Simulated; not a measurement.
Formation energies at 0 K from PBE in a plane-wave PAW code, against the elements in the same set-up, with no fitted corrections:

```csv
phase,ΔH_f (eV/atom)
"GeW3, Fm-3m (Ge on 4a, W on 4b, W on 8c)",0.381
"Ge2W, MoSi2 or CaC2 type",0.072
"GeW, I4_1md (W on 4a, Ge on 4a)",0.212
"GeW2, P4/nmm (W on 2a, W on 2c, Ge on 2c)",0.350
```

All four formation energies are positive, so at this level none of these phases is stable at 0 K against a mixture of solid W and Ge. The full set behind this holds at least three quarters of the ordered compounds of these elements in the selection from the Crystallography Open Database that was checked; others could change the result.

Constructed cells (a structure type filled with these elements, in neither database checked): GeW2, P4/nmm (W on 2a, W on 2c, Ge on 2c); GeW3, Fm-3m (Ge on 4a, W on 4b, W on 8c); GeW, I4_1md (W on 4a, Ge on 4a). Standing as an ambient phase not checked: Ge2W, MoSi2 or CaC2 type. All cells were relaxed under the symmetry of their starts (and spin orders); stability against distortions was not tested throughout. Rows with no word on spin ran without spin polarisation. Spin–orbit coupling is left out wherever it is not named.

Potentials: the later of the program's two PAW sets.

Formation energies count from the lowest solids of the elements computed at the same level, not from gases.
